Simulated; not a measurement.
# Calculated with an electronic-structure code: NaVCl₃, settings compared

input.yaml:

```yaml
crystal:
  lattice:
    - [6.699046, 0.0, 0.0]
    - [-3.349523, 5.801547, 0.0]
    - [0.0, 0.0, 5.678997]
  atoms:
    - { symbol: V, position: [0.0, 0.0, 0.0] }
    - { symbol: V, position: [0.0, 0.0, 0.5] }
    - { symbol: Na, position: [0.3333, 0.6667, 0.75] }
    - { symbol: Na, position: [0.6666, 0.3333, 0.25] }
    - { symbol: Cl, position: [0.1666, 0.3332, 0.25] }
    - { symbol: Cl, position: [0.8334, 0.1666, 0.75] }
    - { symbol: Cl, position: [0.6668, 0.8334, 0.25] }
    - { symbol: Cl, position: [0.8334, 0.6668, 0.75] }
    - { symbol: Cl, position: [0.1666, 0.8334, 0.25] }
    - { symbol: Cl, position: [0.3332, 0.1666, 0.75] }
  symmetry: { tolerance: 0.0003 }
kpoints:
  mp_grid: { grid: [3, 3, 3], shift: [0, 0, 0] }
magnetization:
  spin_polarized: false
scf:
  occupations: { method: fermi_dirac }
hamiltonian:
  pseudopotentials: { kind: paw }
  xc: pbe
basis:
  ecutwfc: 420
output:
  forces: true
  stress: true
  eigenvalues: true
```

The command:

```bash
dft run input.yaml --threads 1 --pin off --max-ram 2560MiB --backend cpu --events-out ev --progress --plain --runs-dir out
```

Origin of the cell: a known structure type with other elements, at an estimated volume, so it need not be a known compound.

The smearing width isn't typed, so it takes its default of 0.1 eV.

Output of this run (shortened):

```
SCF iter   1: F=—  HF=-15286.052369 eV  Δρ=2.84e-3  dr2=8.85e-3
SCF iter   2: F=—  HF=-15286.056644 eV  Δρ=1.53e-3  dr2=3.67e-3
SCF iter   3: F=—  HF=-15286.055337 eV  Δρ=3.45e-4  dr2=2.58e-4
SCF iter   4: F=—  HF=-15286.055324 eV  Δρ=1.24e-4  dr2=4.26e-5
SCF iter   5: F=—  HF=-15286.055202 eV  Δρ=6.51e-5  dr2=1.76e-5
SCF iter   6: F=—  HF=-15286.055201 eV  Δρ=4.24e-5  dr2=4.99e-6
SCF iter   7: F=—  HF=-15286.055200 eV  Δρ=1.43e-5  dr2=5.66e-7
SCF iter   8: F=-15286.055200 eV  HF=-15286.055200 eV  Δρ=5.32e-6  dr2=8.16e-8
SCF 1 converged in 8 iterations: F = -15286.055200 eV  dr2 = 8.16e-8
SCF converged after 8 iterations
Free energy (F): -15286.055200 eV
Harris-Foulkes:  -15286.055200 eV  (|F-HF|=5.58e-8)
Internal energy: -15285.577208 eV  (E = F + TS)
E sigma→0 (E₀):  -15285.816204 eV
Entropy (-TS):   -0.477992 eV (-47.799 meV/atom)
Fermi energy:    7.022699 eV
--- Per-component energies (eV) ---
  E_band       = -1062.615304
  E_kinetic    = 1886.301979
  E_local      = -8005.160815  (includes V_loc(G=0)·N_el)
  E_nonlocal   = 316.977095
  E_hartree    = 3182.834361
  E_xc         = -981.649774
  E_vxc        = -1163.288760  (∫ρ·V_xc dr)
  E_paw        = -6712.057407  (= ΣΔE_a)
  E_vpaw       = -463.138155  (= ΣTr[D̂ρ^β])
  E_aug_tail   = 0.001062  (compensation charges beyond the density's cutoff)
  E_ewald      = -4972.823709
  E_smearing   = -0.477992  (= −TS)
  Σ components = -15286.055200   (vs F -15286.055200, Δ=0.00e0)
--- Forces (eV/Å), atoms counted from 1 ---
  atom   1  V     -0.000000    -0.000000     0.000000
  atom   2  V      0.000000    -0.000000     0.000000
  atom   3  Na     0.000000     0.000000    -0.000000
[… 2 lines left out …]
  atom   6  Cl    -0.274443     0.158450     0.000000
  atom   7  Cl    -0.274443    -0.158450    -0.000000
  atom   8  Cl     0.000000    -0.316900    -0.000000
  atom   9  Cl     0.274443    -0.158450    -0.000000
  atom  10  Cl     0.274443     0.158450     0.000000
  max |Σ_I F_I| component: 5.55e-17 eV/Å
--- Stress (GPa, compression-positive) ---
        2.527724      -0.000000       0.000000
        0.000000       2.527724       0.000000
        0.000000       0.000000      -0.906606
  P = ⅓ Tr σ = 1.3829 GPa (13.829 kbar)
```

The same input was run again with these changes:

1. `scf.algorithm` default → direct_min; `scf.occupations.method` fermi_dirac → tetrahedron_uncorrected
2. `kpoints.mp_grid.shift` [0, 0, 0] → [0.5, 0.5, 0.5]
3. `kpoints.mp_grid.grid` [3, 3, 3] → [4, 4, 4]; `total_charge` default → 1; `scf.algorithm` default → direct_min
4. `scf.convergence.dr2_threshold` default → -1.0e-06; `scf.max_iter` default → 80

```json
{"run": "base", "end": "converged", "SCF iterations": "8", "P (GPa)": "1.38", "max force component (eV/Å)": "0.317", "gap on mesh (eV)": "none", "moment (μB)": "–", "ΔE(σ→0) (meV/atom)": "0"}
{"run": "1", "end": "input refused", "SCF iterations": "0", "P (GPa)": "–", "max force component (eV/Å)": "–", "gap on mesh (eV)": "–", "moment (μB)": "–", "ΔE(σ→0) (meV/atom)": "–"}
{"run": "2", "end": "converged", "SCF iterations": "10", "P (GPa)": "1.55", "max force component (eV/Å)": "0.365", "gap on mesh (eV)": "none", "moment (μB)": "–", "ΔE(σ→0) (meV/atom)": "12.96"}
{"run": "3", "end": "converged", "SCF iterations": "8", "P (GPa)": "–", "max force component (eV/Å)": "0.070", "gap on mesh (eV)": "–", "moment (μB)": "–", "ΔE(σ→0) (meV/atom)": "–"}
{"run": "4", "end": "input refused", "SCF iterations": "0", "P (GPa)": "–", "max force component (eV/Å)": "–", "gap on mesh (eV)": "–", "moment (μB)": "–", "ΔE(σ→0) (meV/atom)": "–"}
```

Energies are compared only where functional, datasets, charge and starting cell are the same.

Caveats of the base run: no spin polarisation, so a magnetic state may lie lower; the k mesh is coarse if the cell is a metal.

Run 2: the k mesh keeps only part of the crystal's symmetry.
Run 3: charged cell with a uniform background, whose pressure depends on convention.

The base run ran for 4.6 s on 1 thread of Intel(R) Xeon(R) Platinum 8488C (Sapphire Rapids), on a shared host, peak memory 0.51 GiB, from the program's own first density.
